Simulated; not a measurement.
Starting cell, hypothetical Sb (diamond):

```xyz
4
Lattice="0.0000 6.9863 6.9863 3.4932 3.4932 6.9863 3.4932 3.4932 0.0000" Properties=species:S:1:pos:R:3 pbc="T T T"
Sb     5.2397     5.2397     5.2397
Sb     5.2397     8.7329     8.7329
Sb     3.4932     3.4932     3.4932
Sb     3.4932     6.9863     6.9863
```

A phonon eigenvector at X = (0.5, 0.5, 0.0) is frozen into this cell: atom i moves by Q times the vector below, so Q is the largest atomic displacement, in Å. The cell is held. It is one choice among 2 degenerate patterns. (q is in reciprocal vectors of the primitive cell; the cell shown is doubled to hold the pattern.)

```tsv
atom	x	y	z
Sb3	0.000	0.000	-1.000
Sb4	0.000	0.000	1.000
```

Atoms not listed stay in place.

Computed with PBE (plane waves to 420 eV, PAW, scalar-relativistic). k mesh 12×12×12 (Γ-centred), Fermi-Dirac smearing 0.05 eV. The energy includes the smearing's −TS. With partly filled bands, energies and forces of such displacements shift with the k mesh and the smearing. Sb was placed on the diamond prototype; in this space group it isn't among the measured cells at hand, so it is a hypothetical phase, unless it forms under other conditions; the measured ambient cells at hand have space group No. 166. Sb was relaxed with its symmetry unable to fall. Spin-orbit coupling is left out, though Sb is heavy. The zero of ΔE is the undisplaced structure. The curve's curvature and its small quartic part hold for this mesh and smearing only, not just the last digit.

```tsv
Q (Å)	ΔE (meV/cell)
-0.180	withheld
-0.150	66.0
-0.120	41.4
-0.090	23.0
-0.060	10.2
-0.030	2.5
0.000	0.0
0.030	2.5
0.060	10.2
0.090	23.0
0.120	41.4
0.150	66.0
0.180	withheld
```

**Question.** Fit an even polynomial form (powers 2, 4) to the given rows and predict ΔE at Q = -0.180.

**Answer.** Least squares on the 11 given rows: ΔE = (2785)·Q² + (6551)·Q⁴, in meV/cell with Q in Å; root-mean-square residual 0.05 meV/cell. At -0.180 the fit gives 97.1 meV/cell; the calculation gives 97.9 meV/cell, so the extrapolation is off by -0.8 (-0.8 %). The quadratic term alone would give 90.2 meV/cell.

(For displaced atoms, the force is minus the slope of the energy, and its curvature is a force constant, which sets phonon frequencies.)
